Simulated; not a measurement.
EuPd2:
```cif
data_Eu2Pd4
_chemical_formula_sum 'Eu2 Pd4'
_space_group_name_H-M_alt 'P 1'
_space_group_IT_number 1
_cell_length_a 5.48863
_cell_length_b 5.48863
_cell_length_c 5.48863
_cell_angle_alpha 60.000
_cell_angle_beta 60.000
_cell_angle_gamma 60.000
loop_
_space_group_symop_operation_xyz
  'x, y, z'
loop_
_atom_site_label
_atom_site_type_symbol
_atom_site_fract_x
_atom_site_fract_y
_atom_site_fract_z
_atom_site_occupancy
Eu1 Eu 0.75000 0.75000 0.75000 1
Eu2 Eu 0.50000 0.50000 0.50000 1
Pd1 Pd 0.12500 0.12500 0.62500 1
Pd2 Pd 0.12500 0.62500 0.12500 1
Pd3 Pd 0.12500 0.12500 0.12500 1
Pd4 Pd 0.62500 0.12500 0.12500 1
```
The run started spin-polarised and ended ferromagnetic.

Relaxed with r²SCAN.

Question: Which orbitals make up the states near the Fermi level in DFT-r²SCAN with PAW potentials?

Answer: Within 0.5 eV of the Fermi level: Eu 4f 82 %, Pd 4d 10 %. Projections are on Löwdin-orthogonalised atomic valence shells; empty p or d shells of many metals are not among them.

Question: Tabulate the density of states.

Answer: States/eV per cell of 6 atoms, in 0.25 eV bins, energy from the Fermi level.

```csv
E (eV),total,Pd 4d,Eu 4f,Eu 5d
-6.70,0.00,0.00,0.00,0.00
-6.45,0.06,0.01,0.00,0.00
-6.20,0.22,0.06,0.00,0.00
-5.95,0.43,0.14,0.00,0.01
-5.70,0.67,0.28,0.00,0.04
-5.45,1.07,0.56,0.00,0.10
-5.20,1.96,1.24,0.00,0.25
-4.95,2.15,1.43,0.00,0.31
-4.70,3.31,2.39,0.01,0.45
-4.45,7.82,6.26,0.03,0.86
-4.20,11.56,9.63,0.05,1.07
-3.95,12.67,10.79,0.05,0.90
-3.70,15.33,13.65,0.07,0.87
-3.45,11.64,10.21,0.07,0.81
-3.20,9.52,8.04,0.07,0.87
-2.95,11.34,9.77,0.09,0.97
-2.70,12.94,11.03,0.12,1.11
-2.45,10.04,8.25,0.09,1.14
-2.20,9.99,8.17,0.13,1.14
-1.95,18.59,16.55,0.36,1.13
-1.70,11.42,10.36,0.17,0.64
-1.45,8.36,7.42,0.16,0.52
-1.20,4.32,3.42,0.15,0.49
-0.95,3.50,2.64,0.24,0.41
-0.70,3.40,2.23,0.62,0.36
-0.45,23.99,2.27,20.53,0.71
-0.20,34.88,2.63,31.46,0.45
0.05,3.01,0.82,0.89,0.71
0.30,2.79,0.73,0.23,0.94
0.55,2.07,0.43,0.10,0.89
0.80,2.21,0.36,0.10,1.08
1.05,2.24,0.36,0.08,1.10
1.30,2.92,0.46,0.08,1.55
1.55,4.16,0.64,0.08,2.52
1.80,5.08,0.83,0.09,3.35
2.05,5.84,0.77,0.10,4.05
2.30,8.11,1.05,0.11,5.27
2.55,4.14,0.51,0.09,2.51
2.80,2.36,0.25,0.08,1.56
3.05,2.14,0.17,0.06,1.41
3.30,6.68,0.44,0.12,4.81
3.55,2.97,0.18,0.10,1.78
3.80,1.81,0.11,0.08,0.95
4.05,1.92,0.12,0.11,0.95
4.30,2.13,0.12,0.24,1.04
4.55,2.85,0.15,0.33,1.51
4.80,2.07,0.10,0.32,1.09
```

Space group Fd-3m (cubic Laves (MgCu2 type)). The workflow started from a Materials Project entry (that database holds measured and hypothetical structures alike); the Crystallography Open Database copy checked does not list it. COD files the formula under space group No. 139, so this cell is another polymorph or a model. Whether it is the stable phase at ambient conditions was not checked. The cell was relaxed with r²SCAN under the symmetry of its start; whether a distortion lowers the energy is not shown. Spin order of the final state: ferromagnetic, chosen from 4 collinear starts compared on coarse meshes (ties went to the first, and starts can fall back to one state), not a proven ground state. The 4f shell is in the valence, and the state reached may lie above the lowest one. Other orbital occupations within this spin state were not tried. No Hubbard U is applied. Scalar-relativistic: spin–orbit coupling is off unless named, which matters more the heavier the elements.

Potentials: the later of the program's two PAW sets.
